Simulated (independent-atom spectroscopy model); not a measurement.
Simulated: specular X-ray reflectivity by Parratt recursion with Névot-Croce roughness and Henke factors; no beam divergence or background; θ is the grazing angle of incidence, not 2θ. Photon energy 8047.8 eV (λ = 1.5406 Å).

Question: A film of Sn lies on Si (density 2.33 g/cm³, roughness 0.38 nm). What thickness, density and surface roughness give this curve?

| θ (°) | log₁₀ R |
| --- | --- |
| 0.08 | -0.02 |
| 0.11 | -0.03 |
| 0.14 | -0.04 |
| 0.17 | -0.06 |
| 0.2 | -0.07 |
| 0.23 | -0.09 |
| 0.26 | -0.12 |
| 0.29 | -0.16 |
| 0.32 | -0.26 |
| 0.35 | -0.61 |
| 0.38 | -0.81 |
| 0.41 | -1.23 |
| 0.44 | -1.36 |
| 0.47 | -1.34 |
| 0.5 | -1.87 |
| 0.53 | -1.86 |
| 0.56 | -1.71 |
| 0.59 | -2.07 |
| 0.62 | -2.48 |
| 0.65 | -2.09 |
| 0.68 | -2.14 |
| 0.71 | -2.68 |
| 0.74 | -2.72 |
| 0.77 | -2.38 |
| 0.8 | -2.52 |
| 0.83 | -3.13 |
| 0.86 | -2.95 |
| 0.89 | -2.65 |
| 0.92 | -2.83 |
| 0.95 | -3.47 |
| 0.98 | -3.21 |
| 1.01 | -2.91 |
| 1.04 | -3.08 |
| 1.07 | -3.73 |
| 1.1 | -3.48 |
| 1.13 | -3.15 |
| 1.16 | -3.29 |
| 1.19 | -3.93 |
| 1.22 | -3.77 |
| 1.25 | -3.38 |
| 1.28 | -3.47 |
| 1.31 | -4.07 |
| 1.34 | -4.08 |
| 1.37 | -3.61 |
| 1.4 | -3.64 |
| 1.43 | -4.18 |
| 1.46 | -4.40 |
| 1.49 | -3.85 |
| 1.52 | -3.81 |
| 1.55 | -4.26 |
| 1.58 | -4.73 |
| 1.61 | -4.09 |
| 1.64 | -3.98 |
| 1.67 | -4.33 |
| 1.7 | -5.03 |
| 1.73 | -4.36 |
| 1.76 | -4.15 |
| 1.79 | -4.41 |
| 1.82 | -5.21 |
| 1.85 | -4.65 |

Answer: The curve was made with thickness 34.5 nm, density 6.34 g/cm³ and roughness 0.41 nm. In a fit the fringe spacing fixes the thickness, the fringe contrast, and the critical angle where the film's is the higher one, the density, and the decay at high angle the roughness. Three successive clear minima on this grid, from 1.58° to 1.82°, give λ/(2Δsin θ) ≈ 37 nm without a refraction correction.
